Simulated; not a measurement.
BrSi:
```
BrSi
1.0
    3.97501     0.00000     0.00000
   -1.98751     3.44246     0.00000
    0.00000     0.00000    37.00000
Si Br
2 2
Direct
  0.33333   0.66667   0.49043
  0.66667   0.33333   0.50957
  0.33333   0.66667   0.42964
  0.66667   0.33333   0.57036
```
The layer is periodic in x and y and isolated along z.

Relaxed with PBE. Special points in fractions of this cell's reciprocal vectors: Γ (0.000, 0.000, 0.000); M (0.500, 0.000, 0.000); K (0.333, 0.333, 0.000).

List the band energies nearest the valence-band maximum at these points for plane-wave PAW PBE with spin–orbit coupling.

In eV from the valence-band maximum; about four levels below and three above (degenerate sets whole), none deeper than 8.9 eV; points with the same levels are listed once.

```json
[
 {"k": "Γ", "below": "-0.17 -0.17 0.00 0.00", "above": "1.11 1.11 2.45 2.45"},
 {"k": "M", "below": "-1.94 -1.94 -0.82 -0.82", "above": "1.37 1.37 3.02 3.02"},
 {"k": "K", "below": "-2.24 -2.24 -1.81 -1.81", "above": "3.47 3.47 3.49 3.49"}
]
```

Space group P-3m1 (capped honeycomb (chair)-type). The layer was typed in or built on a layer type; whether it exists free-standing was not checked. The cell was relaxed with PBE under the symmetry of its start; whether a distortion lowers the energy is not shown.

Potentials: the later of the program's two PAW sets.
